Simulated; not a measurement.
Input file for the program:

Input:
```yaml
crystal:
  lattice:
    - [3.2253255109, 0.0, 0.0]
    - [-1.6126627555, 2.7655582455, 0.0]
    - [0.0, 0.0, 36.0]
  periodic: [true, true, false]
  atoms:
    - { symbol: F, position: [0.3333333333, 0.6666666667, 0.4319688406] }
    - { symbol: Ta, position: [0.6666666667, 0.3333333333, 0.4701045398] }
    - { symbol: C, position: [0.0, 0.0, 0.5] }
    - { symbol: Ta, position: [0.3333333333, 0.6666666667, 0.5298954602] }
    - { symbol: F, position: [0.6666666667, 0.3333333333, 0.5680311594] }
kpoints:
  mp_grid: { grid: [24, 24, 1] }
hamiltonian:
  xc: r2scan
  dispersion: d4
  pseudopotentials: { kind: paw }
scf:
  occupations: { method: gaussian, width: 0.05 }
relax:
  f_tol: 0.005
  max_steps: 150
output:
  eigenvalues: true
  stress: true
  write_potential: true
  volumetric_format: []
```

Output (shortened):

```
WARN output.stress: scf.convergence.dr2_threshold = 2.5e-8 eV (the default of a walk held to its f_tol) is looser than the 5e-10 eV advised for a printed …
Pseudopotential: F, paw, valence charge 7
Pseudopotential: Ta, paw, valence charge 13
Pseudopotential: C, paw, valence charge 4
Functional definition: r2SCAN
Crystal: 5 atoms, lattice volume = 321.114 Å³
Basis set: ecut = 500 eV, 8109 PW (Γ), exchange–correlation on 96×96×1080 points (64 copies of the dense FFT grid, shifted against one another)
Bands: 27, of which v1, the nominal top of the filled ones, is band 22 counted from 1 (21 counted from 0)
Symmetry: 4 space group operations
Space group: C2/m (ITA 12), of the structure as read, at distance tolerance 6.8e-5 Å
k-points: 157 of 576
SCF iter   1: F=—  HF=-21762.763196 eV  |F-HF|=—  |Δ(HF+E_count)|=         —  Δρ=5.48e-3  dr2=1.12e-1  dr2_τ=2.79e-1  ethr=1.77e-3  ⟨swp⟩=11.5  Hψ=32385  notcnv=0
preconditioner: auto → LDOS
SCF iter   2: F=—  HF=-21762.863861 eV  |F-HF|=—  |Δ(HF+E_count)|=   1.01e-1  Δρ=4.65e-3  dr2=4.99e-2  dr2_τ=3.94e-3  ethr=2.54e-4  ⟨swp⟩=5.6  Hψ=15183  notcnv=0  defer=109
SCF iter   3: F=—  HF=-21762.848758 eV  |F-HF|=—  |Δ(HF+E_count)|=   1.51e-2  Δρ=1.14e-3  dr2=3.25e-3  dr2_τ=2.51e-4  ethr=1.13e-4  ⟨swp⟩=3.6  Hψ=10402  notcnv=0  defer=109
SCF iter   4: F=—  HF=-21762.848722 eV  |F-HF|=—  |Δ(HF+E_count)|=   3.62e-5  Δρ=2.55e-4  dr2=1.74e-4  dr2_τ=5.03e-5  ethr=7.38e-6  ⟨swp⟩=3.1  Hψ=8820  notcnv=0  defer=109
SCF iter   5: F=—  HF=-21762.848795 eV  |F-HF|=—  |Δ(HF+E_count)|=   7.34e-5  Δρ=6.03e-5  dr2=8.11e-6  dr2_τ=1.70e-6  ethr=3.96e-7  ⟨swp⟩=3.3  Hψ=9430  notcnv=0  defer=109
SCF iter   6: F=—  HF=-21762.848808 eV  |F-HF|=—  |Δ(HF+E_count)|=   1.27e-5  Δρ=2.03e-5  dr2=8.20e-7  dr2_τ=1.46e-7  ethr=1.84e-8  ⟨swp⟩=3.5  Hψ=9660  notcnv=0  defer=109
SCF iter   7: F=-21762.848810 eV  HF=-21762.848810 eV  |F-HF|=2.01e-9  |Δ(HF+E_count)|=   1.54e-6  Δρ=7.04e-6  dr2=2.00e-7  dr2_τ=2.03e-8  ethr=1.42e-9  ⟨swp⟩=28.5  Hψ=58348  notcnv=0
SCF 1 converged in 7 iterations: F = -21762.848810 eV  dr2 = 2.00e-7
relax step   1: F+E_penalty+E_count = -21762.84880966 eV  Δ(F+E_penalty+E_count) = +0.000e0 eV  max|allowed force component| = 1.371e-1 eV/Å  Δτ_max = 0.0000 Å  (7 SCF iters, dr2 threshold 6.25e-7 eV, accepted)
Crystal: 5 atoms, lattice volume = 321.114 Å³
iter 1 solved again at ethr=1.53e-5 eV; its pass at ethr=3.10e-3 eV (dr2=6.74e-3 eV) is discarded
SCF iter   1: F=—  HF=-21762.810355 eV  |F-HF|=—  |Δ(HF+E_count)|=         —  Δρ=1.48e-3  dr2=5.67e-3  dr2_τ=1.13e-1  ethr=1.53e-5  ⟨swp⟩=3.1  Hψ=17757  notcnv=0  defer=109
preconditioner: auto → LDOS
SCF iter   2: F=—  HF=-21762.849739 eV  |F-HF|=—  |Δ(HF+E_count)|=   3.94e-2  Δρ=7.70e-4  dr2=2.34e-3  dr2_τ=1.67e-4  ethr=1.29e-5  ⟨swp⟩=3.5  Hψ=10874  notcnv=0  defer=109
SCF iter   3: F=—  HF=-21762.849212 eV  |F-HF|=—  |Δ(HF+E_count)|=   5.27e-4  Δρ=2.36e-4  dr2=1.23e-4  dr2_τ=1.73e-5  ethr=5.32e-6  ⟨swp⟩=3.1  Hψ=9097  notcnv=0  defer=109
SCF iter   4: F=—  HF=-21762.849264 eV  |F-HF|=—  |Δ(HF+E_count)|=   5.21e-5  Δρ=5.25e-5  dr2=5.48e-6  dr2_τ=1.45e-6  ethr=2.80e-7  ⟨swp⟩=3.3  Hψ=9215  notcnv=0  defer=109
SCF iter   5: F=-21762.849268 eV  HF=-21762.849268 eV  |F-HF|=2.83e-7  |Δ(HF+E_count)|=   4.00e-6  Δρ=1.94e-5  dr2=9.69e-7  dr2_τ=2.36e-7  ethr=2.67e-9  ⟨swp⟩=30.2  Hψ=64346  notcnv=0
SCF 2 converged in 5 iterations: F = -21762.849268 eV  dr2 = 9.69e-7
  Residual-converged pass: ⟨swp⟩=1.1  Hψ=4879  notcnv=0  max |occ|·‖R‖ = 7.1e-9 eV (tolerance 1.0e-8 eV)  dr2=9.69e-7  dr2_τ=2.36e-7  dr2_onsite=2.42e-8  max |Δocc| = 3.9e-10
relax step   2: F+E_penalty+E_count = -21762.84926760 eV  Δ(F+E_penalty+E_count) = -4.579e-4 eV  max|allowed force component| = 2.186e-1 eV/Å  Δτ_max = 0.0249 Å  (5 SCF iters, dr2 threshold 1.17e-6 eV, accepted)
Crystal: 5 atoms, lattice volume = 321.114 Å³
SCF iter   1: F=—  HF=-21762.845419 eV  |F-HF|=—  |Δ(HF+E_count)|=         —  Δρ=6.22e-4  dr2=9.44e-4  dr2_τ=2.03e-2  ethr=2.26e-5  ⟨swp⟩=3.3  Hψ=11788  notcnv=0  defer=109
preconditioner: auto → LDOS
SCF iter   2: F=—  HF=-21762.851256 eV  |F-HF|=—  |Δ(HF+E_count)|=   5.84e-3  Δρ=2.57e-4  dr2=4.52e-4  dr2_τ=3.14e-5  ethr=2.14e-6  ⟨swp⟩=3.5  Hψ=11988  notcnv=0  defer=109
SCF iter   3: F=—  HF=-21762.851173 eV  |F-HF|=—  |Δ(HF+E_count)|=   8.36e-5  Δρ=1.03e-4  dr2=3.02e-5  dr2_τ=3.59e-6  ethr=1.03e-6  ⟨swp⟩=2.9  Hψ=8211  notcnv=0  defer=109
SCF iter   4: F=-21762.851170 eV  HF=-21762.851171 eV  |F-HF|=7.03e-7  |Δ(HF+E_count)|=   1.90e-6  Δρ=3.01e-5  dr2=1.92e-6  dr2_τ=5.63e-7  ethr=6.79e-9  ⟨swp⟩=26.2  Hψ=66607  notcnv=0
SCF 3 converged in 4 iterations: F = -21762.851170 eV  dr2 = 1.92e-6
relax step   3: F+E_penalty+E_count = -21762.85116997 eV  Δ(F+E_penalty+E_count) = -1.902e-3 eV  max|allowed force component| = 1.680e-2 eV/Å  Δτ_max = 0.0098 Å  (4 SCF iters, dr2 threshold 2.99e-6 eV, accepted)
Crystal: 5 atoms, lattice volume = 321.114 Å³
SCF iter   1: F=—  HF=-21762.851108 eV  |F-HF|=—  |Δ(HF+E_count)|=         —  Δρ=5.11e-5  dr2=6.66e-6  dr2_τ=1.14e-4  ethr=1.21e-7  ⟨swp⟩=2.7  Hψ=10113  notcnv=0
preconditioner: auto → LDOS
SCF iter   2: F=—  HF=-21762.851188 eV  |F-HF|=—  |Δ(HF+E_count)|=   7.97e-5  Δρ=2.24e-5  dr2=1.74e-6  dr2_τ=1.93e-7  ethr=1.51e-8  ⟨swp⟩=3.7  Hψ=11678  notcnv=0
SCF iter   3: F=—  HF=-21762.851188 eV  |F-HF|=—  |Δ(HF+E_count)|=   2.43e-8  Δρ=5.49e-6  dr2=9.51e-8  dr2_τ=9.96e-9  ethr=3.96e-9  ⟨swp⟩=3.0  Hψ=8470  notcnv=0
SCF iter   4: F=-21762.851188 eV  HF=-21762.851188 eV  |F-HF|=3.10e-9  |Δ(HF+E_count)|=   2.32e-8  Δρ=1.60e-6  dr2=8.74e-9  dr2_τ=1.44e-9  ethr=5.68e-11  ⟨swp⟩=22.0  Hψ=52498  notcnv=0
SCF 4 converged in 4 iterations: F = -21762.851188 eV  dr2 = 8.74e-9
relax step   4: F+E_penalty+E_count = -21762.85118805 eV  Δ(F+E_penalty+E_count) = -1.808e-5 eV  max|allowed force component| = 8.763e-3 eV/Å  Δτ_max = 0.0007 Å  (4 SCF iters, accepted)
Crystal: 5 atoms, lattice volume = 321.114 Å³
SCF iter   1: F=—  HF=-21762.851117 eV  |F-HF|=—  |Δ(HF+E_count)|=         —  Δρ=3.75e-5  dr2=3.04e-6  dr2_τ=7.97e-5  ethr=1.02e-7  ⟨swp⟩=2.7  Hψ=10148  notcnv=0
preconditioner: auto → LDOS
SCF iter   2: F=—  HF=-21762.851192 eV  |F-HF|=—  |Δ(HF+E_count)|=   7.59e-5  Δρ=1.37e-5  dr2=8.72e-7  dr2_τ=4.83e-8  ethr=6.91e-9  ⟨swp⟩=3.9  Hψ=12078  notcnv=0
SCF iter   3: F=—  HF=-21762.851192 eV  |F-HF|=—  |Δ(HF+E_count)|=   1.71e-7  Δρ=4.12e-6  dr2=2.93e-8  dr2_τ=6.32e-9  ethr=1.98e-9  ⟨swp⟩=2.9  Hψ=8438  notcnv=0
SCF iter   4: F=-21762.851192 eV  HF=-21762.851192 eV  |F-HF|=8.95e-10  |Δ(HF+E_count)|=   1.16e-8  Δρ=1.81e-6  dr2=8.62e-9  dr2_τ=1.04e-9  ethr=5.68e-11  ⟨swp⟩=21.6  Hψ=51391  notcnv=0
SCF 5 converged in 4 iterations: F = -21762.851192 eV  dr2 = 8.62e-9
relax step   5: F+E_penalty+E_count = -21762.85119229 eV  Δ(F+E_penalty+E_count) = -4.240e-6 eV  max|allowed force component| = 1.392e-3 eV/Å  Δτ_max = 0.0006 Å  (4 SCF iters, accepted)
Crystal: 5 atoms, lattice volume = 321.114 Å³
iter 1 solved again at ethr=1.95e-11 eV; its pass at ethr=3.10e-3 eV (dr2=8.56e-9 eV) is discarded
SCF iter   1: F=—  HF=-21762.851192 eV  |F-HF|=—  |Δ(HF+E_count)|=         —  Δρ=1.81e-6  dr2=8.65e-9  dr2_τ=1.04e-9  ethr=1.95e-11  ⟨swp⟩=1.0  Hψ=26947  notcnv=0
preconditioner: auto → LDOS
SCF iter   2: F=-21762.851192 eV  HF=-21762.851192 eV  |F-HF|=3.71e-9  |Δ(HF+E_count)|=   1.77e-9  Δρ=1.86e-6  dr2=1.02e-8  dr2_τ=8.99e-10  ethr=1.95e-11  ⟨swp⟩=17.3  Hψ=47405  notcnv=0
SCF 6 converged in 2 iterations: F = -21762.851192 eV  dr2 = 1.02e-8
WARN: The output density's exchange-correlation potential varies sharply where the density is thin …
the relaxation is at rest under the 4 symmetry operations that the run kept from its start: a minimum is not shown …
SCF converged after 2 iterations
Stability not checked: this state was not tested for a lower state beside it, because too few of the mixer's solves of this state at the end of the SCF gave a …
Free energy (F): -21762.851192 eV
Harris-Foulkes:  -21762.851192 eV  (|F-HF|=3.71e-9)
Internal energy: -21762.849772 eV  (E = F + TS)
E sigma→0 (E₀):  -21762.850482 eV
Entropy (-TS):   -0.001421 eV (-0.284 meV/atom)
Fermi energy:    -3.675732 eV
--- Per-component energies (eV) ---
  E_band       = -1174.160519
  E_kinetic    = 1245.960247
  E_local      = -141492.019303  (includes V_loc(G=0)·N_el)
  E_nonlocal   = 202.883081
  E_hartree    = 69978.856477
  E_xc         = -616.825475
  E_vxc        = -744.789681  (∫ρ·V_xc dr)
  E_paw        = -17353.379111  (= ΣΔE_a)
  E_vpaw       = -387.091704  (= ΣTr[D̂ρ^β])
  E_aug_tail   = 0.002303  (compensation charges beyond the density's cutoff)
  E_vtau       = 43.172016  (kinetic-family band-sum trace: ∫τ·v_τ [+ j·A + Jᵃ·Aᵃ] dr)
  E_ewald      = 66273.511874
  E_disp       = -0.239747  (pairwise vdW)
  E_core_change = -1.600117  (= ΣΔE_core)
  E_smearing   = -0.001421  (= −TS)
  E_closure    =  0.000000  (closes the sum)
  Σ components = -21762.851192   (vs F -21762.851192, Δ=0.00e0)
  [band-id]    e_kinetic+e_local+e_nonlocal+2·e_hartree+e_vxc+e_vpaw+e_augmentation_tail+e_vtau = -1174.170087   (vs E_band -1174.160519, Δ=-9.57e-3)
--- Forces (eV/Å), atoms counted from 1 ---
  atom   1  F      0.00000000    -0.00139497     0.00063345
  atom   2  Ta     0.00000000     0.00130905    -0.00074034
  atom   3  C      0.00000000     0.00000000     0.00000000
  atom   4  Ta     0.00000000    -0.00130905     0.00074034
  atom   5  F      0.00000000     0.00139497    -0.00063345
  max |Σ_I F_I| component: 0.0 eV/Å
--- 2D stress c σ (N/m, compression-positive) ---
       -1.430276       0.000000       0.000000
        0.000000      -0.762475       0.000000
        0.000000       0.000000       0.000000
  P = ½ c Tr σ = -1.0964 N/m
--- Band table (eV; the first three rows and the last of 157) ---
  k-point 0: bands = ["-74.8147", "-74.7163", "-41.2594", "-40.5872", "-40.5788", "-40.4671", "-40.4311", "-40.4083", "-31.4311", "-31.3896", "-18.2405", "-13.3464", "-12.0378", "-12.0027", "-11.6858", "-11.6708", "-11.6514", "-9.8830", "-9.2025", "-9.1281", …
  k-point 1: bands = ["-74.8139", "-74.7162", "-41.2563", "-40.5988", "-40.5913", "-40.4598", "-40.4310", "-40.4135", "-31.4279", "-31.3878", "-18.2206", "-13.3135", "-12.0674", "-12.0300", "-11.6825", "-11.6728", "-11.6305", "-9.8685", "-9.2118", "-9.1853", …
  k-point 2: bands = ["-74.8114", "-74.7159", "-41.2475", "-40.6465", "-40.6030", "-40.4584", "-40.4312", "-40.4193", "-31.4185", "-31.3825", "-18.1622", "-13.2184", "-12.1857", "-12.0081", "-11.7671", "-11.6790", "-11.5467", "-9.8303", "-9.3379", "-9.2362", …
  k-point 156: bands = ["-74.7566", "-74.7218", "-41.1651", "-41.0742", "-40.9336", "-40.5906", "-40.5691", "-40.4292", "-31.2925", "-31.2864", "-17.0988", "-12.7206", "-12.5716", "-12.1669", "-12.0205", "-11.9575", "-11.8952", "-10.1627", "-9.8998", …
--- Relaxed structure (5 steps of the walk, 5 accepted, 0 SCFs on fresh bases) ---
  F+E_penalty+E_count = -21762.85119229 eV   max|allowed force component| = 1.392e-3 eV/Å
  cell:  # Å, volume = 321.1137 Å³
    - [3.2253255109, 2.9156239238019644e-11, 0.0]
    - [-1.612662755475, 2.7655582454854217, 0.0]
    - [0.0, 0.0, 36.0]
  atoms:
    - { symbol: F, position: [0.3322309788170148, 0.6644619576340297, 0.4323390914792017] }
    - { symbol: Ta, position: [0.6656568860615681, 0.3313137721231359, 0.4702794271123835] }
    - { symbol: C, position: [0.0, -8.251586623514332e-42, 0.5] }
    - { symbol: Ta, position: [0.3343431139384319, 0.6686862278768639, 0.5297205728876164] }
    - { symbol: F, position: [0.6677690211829851, 0.3355380423659701, 0.5676609085207983] }
```

Cost: roughly 17 core-minutes on shared cores.

This run is a variant of the relaxed cell: strain +1 % along x, +0 % along y, atoms relaxed.

The layer was typed in or built on a layer type; whether it exists free-standing was not checked. The strained cell keeps its size and symmetry.

Potentials: the later of the program's two PAW sets.

The program is a plane-wave DFT code.
